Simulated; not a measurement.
A run. Input:

Input:
```yaml
crystal:
  lattice:
    - [2.4419270359, 1.4098472315, 4.1609971282]
    - [-2.4419270359, 1.4098472315, 4.1609971282]
    - [0.0, -2.8196944631, 4.1609971282]
  atoms:
    - { symbol: B, position: [0.0100164724, 0.6542084615, 0.0100164724] }
    - { symbol: B, position: [0.9899835276, 0.3457915385, 0.9899835276] }
    - { symbol: B, position: [0.0100164724, 0.0100164724, 0.6542084615] }
    - { symbol: B, position: [0.9899835276, 0.9899835276, 0.3457915385] }
    - { symbol: B, position: [0.6542084615, 0.0100164724, 0.0100164724] }
    - { symbol: B, position: [0.3457915385, 0.9899835276, 0.9899835276] }
    - { symbol: B, position: [0.2208340146, 0.6312626525, 0.2208340146] }
    - { symbol: B, position: [0.7791659854, 0.3687373475, 0.7791659854] }
    - { symbol: B, position: [0.2208340146, 0.2208340146, 0.6312626525] }
    - { symbol: B, position: [0.7791659854, 0.7791659854, 0.3687373475] }
    - { symbol: B, position: [0.6312626525, 0.2208340146, 0.2208340146] }
    - { symbol: B, position: [0.3687373475, 0.7791659854, 0.7791659854] }
kpoints:
  mp_grid: { grid: [7, 7, 7] }
hamiltonian:
  xc: r2scan
  dispersion: d4
  pseudopotentials: { paw: { folder: ./paw }, kind: paw }
scf:
  occupations: { method: gaussian, width: 0.01 }
relax:
  f_tol: 0.01
  max_steps: 60
  cell: { stress_tol: 0.03 }
output: { eigenvalues: true }
```

Output (shortened):

```
Pseudopotential: B, paw, valence charge 3
Functional definition: r2SCAN
Crystal: 12 atoms, lattice volume = 85.951 Å³
Basis set: ecut = 500 eV, 2163 PW (Γ), exchange–correlation on 160×160×160 points (64 copies of the dense FFT grid, shifted against one another)
Bands: 30, of which v1, the nominal top of the filled ones, is band 18 counted from 1 (17 counted from 0)
Symmetry: 12 space group operations
Space group: R-3m (ITA 166), of the structure as read, at distance tolerance 4.4e-5 Å
k-points: 44 of 343
SCF iter   1: F=—  HF=-1882.335757 eV  |F-HF|=—  |Δ(HF+E_count)|=         —  Δρ=9.24e-2  dr2=1.11e1  dr2_τ=2.05e0  ethr=3.10e-3  ⟨swp⟩=7.0  Hψ=7111  notcnv=0  defer=76
preconditioner: auto → none
SCF iter   2: F=—  HF=-1879.778016 eV  |F-HF|=—  |Δ(HF+E_count)|=    2.56e0  Δρ=3.64e-2  dr2=1.12e0  dr2_τ=4.77e-2  ethr=3.10e-3  ⟨swp⟩=3.3  Hψ=3009  notcnv=0  defer=271
SCF iter   3: F=—  HF=-1879.737757 eV  |F-HF|=—  |Δ(HF+E_count)|=   4.03e-2  Δρ=1.61e-2  dr2=1.99e-1  dr2_τ=8.33e-3  ethr=3.10e-3  ⟨swp⟩=2.9  Hψ=2344  notcnv=0  defer=272
SCF iter   4: F=—  HF=-1879.737672 eV  |F-HF|=—  |Δ(HF+E_count)|=   8.51e-5  Δρ=3.39e-3  dr2=1.77e-2  dr2_τ=9.43e-4  ethr=5.52e-4  ⟨swp⟩=2.2  Hψ=1920  notcnv=0  defer=272
SCF iter   5: F=—  HF=-1879.733887 eV  |F-HF|=—  |Δ(HF+E_count)|=   3.78e-3  Δρ=9.09e-4  dr2=3.81e-4  dr2_τ=1.79e-5  ethr=4.92e-5  ⟨swp⟩=2.3  Hψ=2150  notcnv=0  defer=272
SCF iter   6: F=—  HF=-1879.734066 eV  |F-HF|=—  |Δ(HF+E_count)|=   1.79e-4  Δρ=1.33e-4  dr2=6.04e-6  dr2_τ=5.18e-7  ethr=1.06e-6  ⟨swp⟩=2.0  Hψ=2218  notcnv=0  defer=272
SCF iter   7: F=—  HF=-1879.734074 eV  |F-HF|=—  |Δ(HF+E_count)|=   8.61e-6  Δρ=1.87e-5  dr2=9.57e-8  dr2_τ=4.85e-9  ethr=2.78e-10  ⟨swp⟩=11.7  Hψ=9112  notcnv=0
SCF iter   8: F=-1879.734075 eV  HF=-1879.734075 eV  |F-HF|=2.89e-9  |Δ(HF+E_count)|=   1.93e-7  Δρ=2.33e-6  dr2=1.74e-9  dr2_τ=1.43e-10  ethr=2.66e-10  ⟨swp⟩=2.3  Hψ=4123  notcnv=0
SCF 1 converged in 8 iterations: F = -1879.734075 eV  dr2 = 1.74e-9
relax step   1: F+E_penalty+E_count = -1879.73407453 eV  Δ(F+E_penalty+E_count) = +0.000e0 eV  max|allowed force component| = 5.068e-3 eV/Å  Δτ_max = 0.0000 Å  P = -0.003 GPa  Ω = 85.951 Å³  (8 SCF iters, dr2 threshold 1.00e-7 eV, accepted)
Crystal: 12 atoms, lattice volume = 85.951 Å³
iter 1 solved again at ethr=5.96e-7 eV; its pass at ethr=3.10e-3 eV (dr2=2.15e-4 eV) is discarded
SCF iter   1: F=—  HF=-1879.734074 eV  |F-HF|=—  |Δ(HF+E_count)|=         —  Δρ=2.55e-6  dr2=2.27e-9  dr2_τ=1.33e-10  ethr=5.96e-7  ⟨swp⟩=4.3  Hψ=11011  notcnv=0
preconditioner: auto → none
SCF iter   2: F=—  HF=-1879.734075 eV  |F-HF|=—  |Δ(HF+E_count)|=   3.49e-7  Δρ=1.20e-6  dr2=5.46e-10  dr2_τ=4.88e-11  ethr=6.31e-12  ⟨swp⟩=3.5  Hψ=3009  notcnv=0
SCF iter   3: F=—  HF=-1879.734075 eV  |F-HF|=—  |Δ(HF+E_count)|=  7.47e-10  Δρ=6.29e-7  dr2=1.15e-10  dr2_τ=6.55e-12  ethr=1.52e-12  ⟨swp⟩=2.0  Hψ=2070  notcnv=0
SCF iter   4: F=-1879.734075 eV  HF=-1879.734075 eV  |F-HF|=1.82e-12  |Δ(HF+E_count)|=  3.18e-10  Δρ=8.33e-8  dr2=5.35e-12  dr2_τ=9.33e-13  ethr=1.00e-12  ⟨swp⟩=4.9  Hψ=4170  notcnv=0
SCF 2 converged in 4 iterations: F = -1879.734075 eV  dr2 = 5.35e-12
relax step   2: F+E_penalty+E_count = -1879.73407453 eV  Δ(F+E_penalty+E_count) = -6.567e-10 eV  max|allowed force component| = 5.071e-3 eV/Å  Δτ_max = 0.0000 Å  P = -0.003 GPa  Ω = 85.951 Å³  stress off target by 2.71e-2 GPa  SCF on the basis re-selected at …
basis re-selected at this cell: Δ(F+E_penalty+E_count) = -6.567e-10 eV, ΔP =  0.000 GPa vs the last step
the relaxation is at rest under the 12 symmetry operations that the run kept from its start: a minimum is not shown …
SCF converged after 4 iterations
Stability not checked: this state was not tested for a lower state beside it, because too few of the mixer's solves of this state at the end of the SCF gave a …
Free energy (F): -1879.734075 eV
Harris-Foulkes:  -1879.734075 eV  (|F-HF|=1.82e-12)
Internal energy: -1879.734075 eV  (E = F + TS)
E sigma→0 (E₀):  -1879.734075 eV
Fermi energy:    9.988546 eV
--- Per-component energies (eV) ---
  E_band       = 81.291880
  E_kinetic    = 603.269815
  E_local      = -325.683319  (includes V_loc(G=0)·N_el)
  E_nonlocal   = 91.996662
  E_hartree    = 112.068480
  E_xc         = -386.272629
  E_vxc        = -503.802898  (∫ρ·V_xc dr)
  E_paw        = -955.982343  (= ΣΔE_a)
  E_vpaw       = -32.467765  (= ΣTr[D̂ρ^β])
  E_aug_tail   = 0.000006  (compensation charges beyond the density's cutoff)
  E_vtau       = 23.842401  (kinetic-family band-sum trace: ∫τ·v_τ [+ j·A + Jᵃ·Aᵃ] dr)
  E_ewald      = -1017.820497
  E_disp       = -1.088942  (pairwise vdW)
  E_core_change = -0.221307  (= ΣΔE_core)
  E_smearing   =  0.000000  (= −TS)
  E_closure    =  0.000000  (closes the sum)
  Σ components = -1879.734075   (vs F -1879.734075, Δ=0.00e0)
  [band-id]    e_kinetic+e_local+e_nonlocal+2·e_hartree+e_vxc+e_vpaw+e_augmentation_tail+e_vtau = 81.291862   (vs E_band 81.291880, Δ=-1.85e-5)
--- Forces (eV/Å), atoms counted from 1 ---
  atom   1  B     -0.00439136     0.00253535     0.00085998
  atom   2  B      0.00439136    -0.00253535    -0.00085998
  atom   3  B      0.00000000    -0.00507070     0.00085998
  atom   4  B      0.00000000     0.00507070    -0.00085998
  atom   5  B      0.00439136     0.00253535     0.00085998
  atom   6  B     -0.00439136    -0.00253535    -0.00085998
  atom   7  B     -0.00283341     0.00163587     0.00036239
  atom   8  B      0.00283341    -0.00163587    -0.00036239
  atom   9  B      0.00000000    -0.00327174     0.00036239
  atom  10  B      0.00000000     0.00327174    -0.00036239
  atom  11  B      0.00283341     0.00163587     0.00036239
  atom  12  B     -0.00283341    -0.00163587    -0.00036239
  max |Σ_I F_I| component: 1.43e-17 eV/Å
--- Stress (GPa, compression-positive) ---
        0.009726       0.000000       0.000000
        0.000000       0.009726       0.000000
        0.000000       0.000000      -0.027131
  P = ⅓ Tr σ = -0.0026 GPa (-0.026 kbar)
--- Band table (eV; the first three rows and the last of 44) ---
  k-point 0: bands = ["-8.0733", "-1.9986", "-1.7330", "-1.7330", "-0.4793", "0.1517", "0.1517", "0.4659", "2.2798", "2.2798", "2.3134", "3.3390", "4.5036", "4.5036", "7.7581", "8.2592", "8.2592", "8.8164", "10.8269", "14.1238", "14.1238", "14.3101", …
  k-point 1: bands = ["-7.9504", "-2.6922", "-2.0706", "-1.9287", "-0.2705", "0.2395", "0.5852", "0.9493", "1.8726", "1.9428", "3.0587", "3.8202", "4.5643", "5.0802", "7.5103", "7.9418", "7.9548", "8.4583", "11.0187", "13.1251", "13.5443", "14.9555", …
  k-point 2: bands = ["-7.6087", "-3.9628", "-2.2286", "-2.2085", "-0.6606", "0.3733", "1.2631", "1.7872", "1.8188", "2.3038", "3.5428", "4.6262", "5.4385", "6.0916", "6.4973", "6.5845", "7.3382", "8.4753", "11.4560", "12.8945", "13.4209", "14.2519", …
  k-point 43: bands = ["-7.3697", "-4.2710", "-2.9252", "-2.1664", "-0.7072", "0.2401", "0.3886", "2.5615", "2.8313", "2.9852", "3.6552", "5.1303", "5.8194", "5.9123", "6.3153", "6.9346", "7.3062", "8.4421", "11.9383", "12.3500", "12.6460", "13.8797", …
--- Relaxed structure (1 steps of the walk, 1 accepted, 1 SCFs on fresh bases) ---
  F+E_penalty+E_count = -1879.73407453 eV   max|allowed force component| = 5.071e-3 eV/Å   (the final SCF, on the basis selected at the relaxed cell)
  cell:  # Å, volume = 85.9515 Å³
    - [2.441927035913028, 1.409847231509145, 4.160997128205647]
    - [-2.441927035913028, 1.409847231509145, 4.160997128205647]
    - [0.0, -2.8196944630682896, 4.160997128188706]
  atoms:
    - { symbol: B, position: [0.010016472399999976, 0.6542084615000001, 0.010016472399999948] }
    - { symbol: B, position: [0.9899835276000002, 0.34579153850000005, 0.9899835276000001] }
    - { symbol: B, position: [0.010016472400000032, 0.010016472400000032, 0.6542084615000001] }
    - { symbol: B, position: [0.9899835276000002, 0.9899835276000002, 0.34579153850000005] }
    - { symbol: B, position: [0.6542084615000001, 0.010016472399999976, 0.010016472399999948] }
    - { symbol: B, position: [0.34579153850000005, 0.9899835276000002, 0.9899835276000001] }
    - { symbol: B, position: [0.22083401460000002, 0.6312626525, 0.22083401460000002] }
    - { symbol: B, position: [0.7791659854000001, 0.36873734750000003, 0.7791659854] }
    - { symbol: B, position: [0.22083401460000002, 0.22083401460000002, 0.6312626525] }
    - { symbol: B, position: [0.7791659854000001, 0.7791659854000001, 0.3687373474999999] }
    - { symbol: B, position: [0.6312626525, 0.22083401460000002, 0.22083401460000002] }
    - { symbol: B, position: [0.36873734750000003, 0.7791659854000001, 0.7791659854] }
```

Cost: about 30 core-seconds (a rough figure) on shared cores.

The cell was relaxed with r²SCAN+D4 under the symmetry of its start.

Potentials: the earlier of the program's two PAW sets. The files were generated under PBE; for other functionals the program regenerates the frozen cores, and for LDA and PBEsol the local potential too.

The program is a plane-wave DFT code.
